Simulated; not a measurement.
Input file for the program:

Input:
```yaml
crystal:
  lattice:
    - [3.7863190993, 0.0, 0.0]
    - [-1.8931595497, 3.2790485269, 0.0]
    - [0.0, 0.0, 6.0785253381]
  atoms:
    - { symbol: Na, position: [0.3333333333, 0.6666666667, 0.25] }
    - { symbol: Na, position: [0.6666666667, 0.3333333333, 0.75] }
kpoints:
  mp_grid: { grid: [12, 12, 7] }
hamiltonian:
  xc: r2scan
  pseudopotentials: { kind: paw }
scf:
  occupations: { method: gaussian, width: 0.1 }
relax:
  f_tol: 0.01
  max_steps: 60
  cell: { stress_tol: 0.004 }
output: { eigenvalues: true }
```

Output (shortened):

```
Pseudopotential: Na, paw, valence charge 9
Functional definition: r2SCAN
Crystal: 2 atoms, lattice volume = 75.468 Å³
Basis set: ecut = 500 eV, 1907 PW (Γ), exchange–correlation on 120×120×180 points (64 copies of the dense FFT grid, shifted against one another)
Bands: 13, of which v1, the nominal top of the filled ones, is band 9 counted from 1 (8 counted from 0)
Symmetry: 24 space group operations
Space group: P63/mmc (ITA 194), of the structure as read, at distance tolerance 4.2e-5 Å
k-points: 76 of 1008
SCF iter   1: F=—  HF=-2977.240142 eV  |F-HF|=—  |Δ(HF+E_count)|=         —  Δρ=7.15e-3  dr2=1.72e-2  dr2_τ=2.34e-4  ethr=1.77e-3  ⟨swp⟩=4.0  Hψ=4883  notcnv=0
preconditioner: auto → Kerker (q_TF=auto, 2.149 Å⁻¹)
SCF iter   2: F=—  HF=-2977.230408 eV  |F-HF|=—  |Δ(HF+E_count)|=   9.73e-3  Δρ=2.38e-3  dr2=2.25e-3  dr2_τ=6.11e-4  ethr=9.54e-5  ⟨swp⟩=2.0  Hψ=2558  notcnv=0  defer=10
SCF iter   3: F=—  HF=-2977.230826 eV  |F-HF|=—  |Δ(HF+E_count)|=   4.19e-4  Δρ=6.26e-4  dr2=1.92e-4  dr2_τ=3.60e-5  ethr=1.25e-5  ⟨swp⟩=2.0  Hψ=1661  notcnv=0  defer=10
SCF iter   4: F=—  HF=-2977.231095 eV  |F-HF|=—  |Δ(HF+E_count)|=   2.68e-4  Δρ=8.48e-5  dr2=8.45e-6  dr2_τ=4.07e-7  ethr=1.07e-6  ⟨swp⟩=2.0  Hψ=1195  notcnv=0  defer=10
SCF iter   5: F=—  HF=-2977.231099 eV  |F-HF|=—  |Δ(HF+E_count)|=   4.35e-6  Δρ=2.52e-5  dr2=9.75e-7  dr2_τ=3.44e-8  ethr=4.69e-8  ⟨swp⟩=1.8  Hψ=1106  notcnv=0  defer=10
SCF iter   6: F=-2977.231099 eV  HF=-2977.231099 eV  |F-HF|=2.98e-8  |Δ(HF+E_count)|=   3.86e-7  Δρ=5.78e-6  dr2=2.19e-8  dr2_τ=1.96e-9  ethr=5.56e-10  ⟨swp⟩=3.8  Hψ=3961  notcnv=0
SCF 1 converged in 6 iterations: F = -2977.231099 eV  dr2 = 2.19e-8
relax step   1: F+E_penalty+E_count = -2977.23109872 eV  Δ(F+E_penalty+E_count) = +0.000e0 eV  max|allowed force component| = 1.879e-18 eV/Å  Δτ_max = 0.0000 Å  P = +0.004 GPa  Ω = 75.468 Å³  (6 SCF iters, dr2 threshold 1.00e-7 eV, accepted)
Crystal: 2 atoms, lattice volume = 75.476 Å³
iter 1 solved again at ethr=1.38e-9 eV; its pass at ethr=3.10e-3 eV (dr2=2.48e-7 eV) is discarded
SCF iter   1: F=—  HF=-2977.231113 eV  |F-HF|=—  |Δ(HF+E_count)|=         —  Δρ=1.06e-5  dr2=8.92e-8  dr2_τ=3.95e-6  ethr=1.38e-9  ⟨swp⟩=3.0  Hψ=7151  notcnv=0
preconditioner: auto → Kerker (q_TF=auto, 2.148 Å⁻¹)
SCF iter   2: F=—  HF=-2977.231133 eV  |F-HF|=—  |Δ(HF+E_count)|=   1.91e-5  Δρ=6.87e-6  dr2=4.40e-8  dr2_τ=5.22e-9  ethr=4.96e-10  ⟨swp⟩=2.7  Hψ=1756  notcnv=0
SCF iter   3: F=—  HF=-2977.231133 eV  |F-HF|=—  |Δ(HF+E_count)|=   6.13e-8  Δρ=3.34e-6  dr2=1.43e-8  dr2_τ=1.21e-10  ethr=2.45e-10  ⟨swp⟩=2.7  Hψ=1683  notcnv=0
SCF iter   4: F=-2977.231133 eV  HF=-2977.231133 eV  |F-HF|=4.86e-9  |Δ(HF+E_count)|=   1.69e-9  Δρ=1.85e-6  dr2=7.16e-10  dr2_τ=6.10e-10  ethr=6.49e-11  ⟨swp⟩=3.7  Hψ=2743  notcnv=0
SCF 2 converged in 4 iterations: F = -2977.231133 eV  dr2 = 7.16e-10
relax step   2: F+E_penalty+E_count = -2977.23113266 eV  Δ(F+E_penalty+E_count) = -3.394e-5 eV  max|allowed force component| = 1.662e-18 eV/Å  Δτ_max = 0.0000 Å  P = +0.003 GPa  Ω = 75.476 Å³  energy of the carried Pulay correction = -3.459e-7 eV  (4 SCF …
Crystal: 2 atoms, lattice volume = 75.506 Å³
Basis set: ecut = 500 eV, 1883 PW (Γ), exchange–correlation on 120×120×180 points (64 copies of the dense FFT grid, shifted against one another)
iter 1 solved again at ethr=2.84e-8 eV; its pass at ethr=3.10e-3 eV (dr2=5.11e-6 eV) is discarded
SCF iter   1: F=—  HF=-2977.230811 eV  |F-HF|=—  |Δ(HF+E_count)|=         —  Δρ=4.23e-5  dr2=1.72e-6  dr2_τ=8.23e-5  ethr=2.84e-8  ⟨swp⟩=3.0  Hψ=7174  notcnv=0
preconditioner: auto → Kerker (q_TF=auto, 2.148 Å⁻¹)
SCF iter   2: F=—  HF=-2977.231201 eV  |F-HF|=—  |Δ(HF+E_count)|=   3.90e-4  Δρ=2.75e-5  dr2=8.42e-7  dr2_τ=9.20e-8  ethr=9.55e-9  ⟨swp⟩=2.7  Hψ=1756  notcnv=0
SCF iter   3: F=—  HF=-2977.231202 eV  |F-HF|=—  |Δ(HF+E_count)|=   1.05e-6  Δρ=1.43e-5  dr2=3.12e-7  dr2_τ=1.88e-9  ethr=4.68e-9  ⟨swp⟩=2.7  Hψ=1677  notcnv=0
SCF iter   4: F=—  HF=-2977.231202 eV  |F-HF|=—  |Δ(HF+E_count)|=   3.15e-8  Δρ=8.95e-6  dr2=1.13e-8  dr2_τ=1.56e-8  ethr=1.74e-9  ⟨swp⟩=2.7  Hψ=1529  notcnv=0
SCF iter   5: F=-2977.231202 eV  HF=-2977.231202 eV  |F-HF|=2.86e-8  |Δ(HF+E_count)|=   9.25e-8  Δρ=4.70e-6  dr2=4.17e-9  dr2_τ=3.59e-9  ethr=4.34e-11  ⟨swp⟩=4.0  Hψ=3277  notcnv=0
SCF 3 converged in 5 iterations: F = -2977.231202 eV  dr2 = 4.17e-9
relax step   3: F+E_penalty+E_count = -2977.23120216 eV  Δ(F+E_penalty+E_count) = -6.950e-5 eV  max|allowed force component| = 1.175e-18 eV/Å  Δτ_max = 0.0000 Å  P =  0.000 GPa  Ω = 75.506 Å³  energy of the carried Pulay correction = -1.527e-6 eV  (5 SCF …
Crystal: 2 atoms, lattice volume = 75.506 Å³
iter 1 solved again at ethr=4.62e-10 eV; its pass at ethr=3.10e-3 eV (dr2=8.31e-8 eV) is discarded
SCF iter   1: F=—  HF=-2977.231219 eV  |F-HF|=—  |Δ(HF+E_count)|=         —  Δρ=4.53e-5  dr2=3.44e-8  dr2_τ=1.01e-8  ethr=4.62e-10  ⟨swp⟩=4.0  Hψ=8055  notcnv=0
preconditioner: auto → Kerker (q_TF=auto, 2.148 Å⁻¹)
SCF iter   2: F=—  HF=-2977.231208 eV  |F-HF|=—  |Δ(HF+E_count)|=   1.12e-5  Δρ=2.28e-5  dr2=8.50e-9  dr2_τ=1.09e-7  ethr=1.91e-10  ⟨swp⟩=2.0  Hψ=1680  notcnv=0
SCF iter   3: F=—  HF=-2977.231203 eV  |F-HF|=—  |Δ(HF+E_count)|=   4.81e-6  Δρ=1.59e-6  dr2=5.30e-10  dr2_τ=4.65e-10  ethr=4.72e-11  ⟨swp⟩=2.0  Hψ=1680  notcnv=0
SCF iter   4: F=—  HF=-2977.231203 eV  |F-HF|=—  |Δ(HF+E_count)|=   7.08e-9  Δρ=5.75e-7  dr2=3.33e-10  dr2_τ=2.97e-11  ethr=2.94e-12  ⟨swp⟩=2.0  Hψ=1680  notcnv=0
SCF iter   5: F=—  HF=-2977.231203 eV  |F-HF|=—  |Δ(HF+E_count)|=  6.09e-11  Δρ=3.95e-7  dr2=1.97e-10  dr2_τ=7.12e-12  ethr=1.85e-12  ⟨swp⟩=1.8  Hψ=1092  notcnv=0
SCF iter   6: F=—  HF=-2977.231203 eV  |F-HF|=—  |Δ(HF+E_count)|=  1.43e-10  Δρ=1.53e-7  dr2=3.28e-11  dr2_τ=1.74e-12  ethr=1.09e-12  ⟨swp⟩=2.7  Hψ=1527  notcnv=0
SCF iter   7: F=—  HF=-2977.231203 eV  |F-HF|=—  |Δ(HF+E_count)|=  8.28e-11  Δρ=7.54e-8  dr2=6.85e-12  dr2_τ=4.06e-13  ethr=1.82e-13 (applied; sched 1.00e-12)  ⟨swp⟩=2.2  Hψ=1515  notcnv=0
SCF iter   8: F=—  HF=-2977.231203 eV  |F-HF|=—  |Δ(HF+E_count)|=  2.05e-11  Δρ=3.74e-8  dr2=1.75e-12  dr2_τ=9.66e-14  ethr=3.80e-14 (applied; sched 1.00e-12)  ⟨swp⟩=2.2  Hψ=1527  notcnv=0
SCF iter   9: F=-2977.231203 eV  HF=-2977.231203 eV  |F-HF|=4.55e-13  |Δ(HF+E_count)|=  5.00e-12  Δρ=3.07e-9  dr2=1.08e-14  dr2_τ=8.96e-16  ethr=1.00e-12  ⟨swp⟩=2.8  Hψ=3726  notcnv=0
SCF 4 converged in 9 iterations: F = -2977.231203 eV  dr2 = 1.08e-14
relax step   4: F+E_penalty+E_count = -2977.23120320 eV  Δ(F+E_penalty+E_count) = -1.040e-6 eV  max|allowed force component| = 1.175e-18 eV/Å  Δτ_max = 0.0000 Å  P =  0.000 GPa  Ω = 75.506 Å³  stress off target by 5.94e-4 GPa  SCF on the basis re-selected at …
basis re-selected at this cell: Δ(F+E_penalty+E_count) = -1.040e-6 eV, ΔP = +0.000 GPa vs the last step
the relaxation is at rest under the 24 symmetry operations that the run kept from its start: a minimum is not shown …
SCF converged after 9 iterations
Free energy (F): -2977.231203 eV
Harris-Foulkes:  -2977.231203 eV  (|F-HF|=4.55e-13)
Internal energy: -2977.226803 eV  (E = F + TS)
E sigma→0 (E₀):  -2977.229003 eV
Entropy (-TS):   -0.004401 eV (-2.200 meV/atom)
Fermi energy:    1.690412 eV
--- Per-component energies (eV) ---
  E_band       = -505.746784
  E_kinetic    = 240.215347
  E_local      = -2902.128376  (includes V_loc(G=0)·N_el)
  E_nonlocal   = 231.795114
  E_hartree    = 1064.046490
  E_xc         = -71.442357
  E_vxc        = -107.522996  (∫ρ·V_xc dr)
  E_paw        = -535.503963  (= ΣΔE_a)
  E_vpaw       = -105.890402  (= ΣTr[D̂ρ^β])
  E_aug_tail   = -0.000002  (compensation charges beyond the density's cutoff)
  E_vtau       = 9.691555  (kinetic-family band-sum trace: ∫τ·v_τ [+ j·A + Jᵃ·Aᵃ] dr)
  E_ewald      = -1004.156521
  E_core_change = -0.052535  (= ΣΔE_core)
  E_smearing   = -0.004401  (= −TS)
  E_closure    = 0.000000  (closes the sum)
  Σ components = -2977.231203   (vs F -2977.231203, Δ=0.00e0)
  [band-id]    e_kinetic+e_local+e_nonlocal+2·e_hartree+e_vxc+e_vpaw+e_augmentation_tail+e_vtau = -505.746780   (vs E_band -505.746784, Δ=3.47e-6)
--- Forces (eV/Å), atoms counted from 1 ---
  atom   1  Na     0.00000000     0.00000000     0.00000000
  atom   2  Na     0.00000000     0.00000000     0.00000000
  max |Σ_I F_I| component: 2.89e-19 eV/Å
--- Stress (GPa, compression-positive) ---
       -0.000594       0.000000       0.000000
        0.000000      -0.000594       0.000000
        0.000000       0.000000       0.000220
  P = ⅓ Tr σ = -0.0003 GPa (-0.003 kbar)
--- Band table (eV; the first three rows and the last of 76) ---
  k-point 0: bands = ["-53.8437", "-53.8420", "-24.2730", "-24.2429", "-24.2429", "-24.2383", "-24.2380", "-24.2380", "-1.7788", "2.2300", "2.9052", "12.2504", "12.2504"]
  k-point 1: bands = ["-53.8436", "-53.8421", "-24.2713", "-24.2427", "-24.2427", "-24.2400", "-24.2383", "-24.2383", "-1.6878", "1.3944", "3.8970", "12.1729", "12.3171"]
  k-point 2: bands = ["-53.8434", "-53.8423", "-24.2666", "-24.2449", "-24.2420", "-24.2420", "-24.2389", "-24.2389", "-1.4157", "0.4514", "5.3083", "10.4169", "12.5057"]
  k-point 75: bands = ["-53.8417", "-53.8417", "-24.2650", "-24.2650", "-24.2589", "-24.2566", "-24.2446", "-24.2446", "3.7068", "3.7773", "3.7773", "4.2955", "5.2719"]
--- Relaxed structure (3 steps of the walk, 3 accepted, 1 SCFs on fresh bases) ---
  F+E_penalty+E_count = -2977.23120320 eV   max|allowed force component| = 1.175e-18 eV/Å   (the final SCF, on the basis selected at the relaxed cell)
  cell:  # Å, volume = 75.5055 Å³
    - [3.7782580770569854, 2.88060799852073e-11, 1.850332452875993e-19]
    - [-1.8891290385534394, 3.272067476770689, 0.0]
    - [2.970508402387783e-19, 0.0, 6.107520013185656]
  atoms:
    - { symbol: Na, position: [0.33333333333333337, 0.6666666666666667, 0.25] }
    - { symbol: Na, position: [0.6666666666666667, 0.3333333333333333, 0.7500000000000001] }
```

Cost: about 29 core-seconds (a rough figure) on shared cores.

Space group P6_3/mmc (hcp (Mg type)). The first step of the workflow began from a Materials Project structure, measured or hypothetical; the Crystallography Open Database files this formula in space group No. 194, but the cells were not matched. It is not the phase usual at ambient conditions (space group No. 229). Symmetry was held in the r²SCAN relaxation; whether a distortion lowers the energy is not shown.

Potentials: the later of the program's two PAW sets.

The program is a plane-wave DFT code.
